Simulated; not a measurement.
In DFT-r²SCAN with PAW potentials, Nb₂O₅ in the monoclinic phase (C2/c; Nb on 8f, O on 8f, O on 4e, O on 8f) relaxes to a = 12.792 Å, b = 4.894 Å, c = 5.580 Å, β = 104.6°. O on 4e has 2 nearest neighbours from 1.91 Å (bent). Its formation energy from the elements is -2.86 eV/atom, with no fitted shifts.

It is gapped at this level: 3.06 eV (indirect). The screened hybrid HSE06 puts the gap at 4.07 eV. Gap from r²SCAN with spin–orbit coupling: 3.06 eV. The electron mass is 0.61, 2.4, 3.0 mₑ (principal values). The hole mass is 1.9, 3.9, 4.4 mₑ (principal values).

An equation-of-state fit gives a bulk modulus of 111 GPa. Bader charges are Nb +2.88, O -1.24 to -1.08 e.

The first step of the workflow began from a Materials Project structure, measured or hypothetical; the Crystallography Open Database files this formula in space group No. 15, but the cells were not matched. Whether it is the stable phase at ambient conditions was not checked. Symmetry was held in the r²SCAN relaxation; whether a distortion lowers the energy is not shown. No spin polarisation was allowed. The references are the lowest solids computed at this level, not always the standard phases (solids in place of the gases). Scalar-relativistic: spin–orbit coupling is off unless named, which matters more the heavier the elements.

Potentials: the earlier of the program's two PAW sets. The files were generated under PBE; for other functionals the program regenerates the frozen cores, and for LDA and PBEsol the local potential too.
